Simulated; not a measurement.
Theory: DFT PBE, scalar-relativistic, plane waves, PAW. Settings: cutoff 420 eV, Γ-centred meshes spaced at most about 0.3 Å⁻¹, and about 0.25 Å⁻¹ or finer for metals (2π included), Gaussian smearing. No spin polarisation.

All energies are static (0 K, no zero-point motion).

Compare these two cells of Al5Sn, each relaxed at this level.

A.

```yaml
crystal:
  lattice:
    - [2.99907, 0.00000, 0.00000]
    - [-1.49954, 2.59727, 0.00000]
    - [0.00000, 0.00000, 14.59195]
  atoms:
    - { symbol: Al, position: [0.66667, 0.33333, 0.00000] }
    - { symbol: Al, position: [0.00000, 0.00000, 0.15535] }
    - { symbol: Al, position: [0.66667, 0.33333, 0.31151] }
    - { symbol: Al, position: [0.66667, 0.33333, 0.68849] }
    - { symbol: Al, position: [0.00000, 0.00000, 0.84465] }
    - { symbol: Sn, position: [0.00000, 0.00000, 0.50000] }
```

B.

```yaml
crystal:
  lattice:
    - [5.50108, 0.00000, 0.00000]
    - [-2.75054, 4.76408, 0.00000]
    - [0.00000, 0.00000, 4.54315]
  atoms:
    - { symbol: Al, position: [0.00000, 0.50000, 0.50000] }
    - { symbol: Al, position: [0.33333, 0.66667, 0.00000] }
    - { symbol: Al, position: [0.66667, 0.33333, 0.00000] }
    - { symbol: Al, position: [0.50000, 0.00000, 0.50000] }
    - { symbol: Al, position: [0.50000, 0.50000, 0.50000] }
    - { symbol: Sn, position: [0.00000, 0.00000, 0.00000] }
```

Question: Which would you expect to be lower, and how large is the difference?

Answer: A is lower, by 34 meV/atom. A has Al and Sn ordered on hcp sites, space group P-6m2 (No. 187), 18.9 Å³/atom and no gap on its mesh; B has the CaCu5 type, space group P6/mmm (No. 191), 19.8 Å³/atom and no gap. Counting all near atoms (those within 1.25 times the shortest distance at each site; a plus sign parts nearer from farther groups; a slash parts the counts of unlike sites), A has Al 12, Sn 12 and B has Al 8/6+6, Sn 6+12. The denser one is the lower, and pressure would at first widen the difference. Even the lower one lies +0.14 eV/atom against the reference forms of the elements (uncorrected), so neither is stable at this level. Both come from invented guesses.

Cells relaxed within their symmetry can be saddle points.
